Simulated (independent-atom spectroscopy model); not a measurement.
**Photoelectron survey of TbAsRuO**

Material: TbAsRuO, density 8.911 g/cm³ (from a cell in the Crystallography Open Database). Simulated survey. Each area is atoms × Dirac-Hartree-Slater cross section × dipole angular factor (unpolarised light) × TPP-2M mean free path, with flat transmission and tabulated elemental binding energies, so there are no chemical shifts. The TPP-2M gap parameter is set to 0, which shortens the paths if the solid is an insulator. At this photon energy non-dipole terms are ignored and TPP-2M is extrapolated. Listed are full shells bound by more than 14 eV, with kinetic energy above 150 eV and area above 1 % of the strongest (a doublet is listed only if both partners pass the cuts on binding and kinetic energy, and then whole if its stronger partner passes 1 %); Auger lines and the 2s levels of N, O and F are left out, and shallow levels are bands in real solids.

Conditions: photon energy 5414.7 eV, 54.7° between source and analyser.

Peaks as binding energy (eV) (assignment, relative intensity): 22.6 (Tb 5p3/2, 3.0), 28.7 (Tb 5p1/2, 1.8), 41.7 (As 3d, 1.1), 43.2 (Ru 4p3/2, 3.8), 45.6 (Tb 5s, 2.0), 46.3 (Ru 4p1/2, 2.1), 75.0 (Ru 4s, 3.2), 141.2 (As 3p3/2, 6.4), 146.2 (As 3p1/2, 3.5), 150.5 (Tb 4d, 25.3), 204.7 (As 3s, 7.2), 280.0 (Ru 3d5/2, 6.6), 284.1 (Tb 4p3/2, 22.3), 284.2 (Ru 3d3/2, 4.7), 322.4 (Tb 4p1/2, 12.4), 396.0 (Tb 4s, 11.3), 461.5 (Ru 3p3/2, 23.8), 483.3 (Ru 3p1/2, 13.1), 532.0 (O 1s, 4.7), 586.1 (Ru 3s, 16.3), 1241.1 (Tb 3d5/2, 68.3), 1276.9 (Tb 3d3/2, 49.6), 1323.6 (As 2p3/2, 40.7), 1359.1 (As 2p1/2, 21.9), 1527.0 (As 2s, 36.1), 1611.0 (Tb 3p3/2, 81.7), 1768.0 (Tb 3p1/2, 43.0), 1968.0 (Tb 3s, 32.8), 2838.0 (Ru 2p3/2, 100.0), 2967.0 (Ru 2p1/2, 53.3), 3224.0 (Ru 2s, 43.9).
